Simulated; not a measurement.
Here is the system:

TiPbO3:
```cif
data_O3PbTi
_chemical_formula_sum 'Pb1 Ti1 O3'
_space_group_name_H-M_alt 'P 1'
_space_group_IT_number 1
_cell_length_a 3.93505
_cell_length_b 3.93505
_cell_length_c 3.93505
_cell_angle_alpha 90.000
_cell_angle_beta 90.000
_cell_angle_gamma 90.000
loop_
_space_group_symop_operation_xyz
  'x, y, z'
loop_
_atom_site_label
_atom_site_type_symbol
_atom_site_fract_x
_atom_site_fract_y
_atom_site_fract_z
_atom_site_occupancy
Pb1 Pb 0.00000 0.00000 0.00000 1
Ti1 Ti 0.50000 0.50000 0.50000 1
O1 O 0.00000 0.50000 0.50000 1
O2 O 0.50000 0.50000 0.00000 1
O3 O 0.50000 0.00000 0.50000 1
```

This is the r²SCAN-relaxed structure.

**Question.** All from DFT-r²SCAN with PAW potentials, unless another level is named. Predict the Debye temperature from the elastic constants.

**Answer.** 509 K.

**Question.** Give the elastic constants (relaxed ions, GPa).

**Answer.** C11 = 320, C12 = 129, C44 = 109.

Space group Pm-3m (cubic perovskite). This is a known high-temperature phase of the composition, computed here at zero pressure and temperature. The r²SCAN relaxation kept the symmetry of its start. At this level the phase is dynamically unstable (imaginary phonons). No spin polarisation was allowed. Scalar-relativistic: spin–orbit coupling is off unless named, which matters more the heavier the elements.

Potentials: the later of the program's two PAW sets.
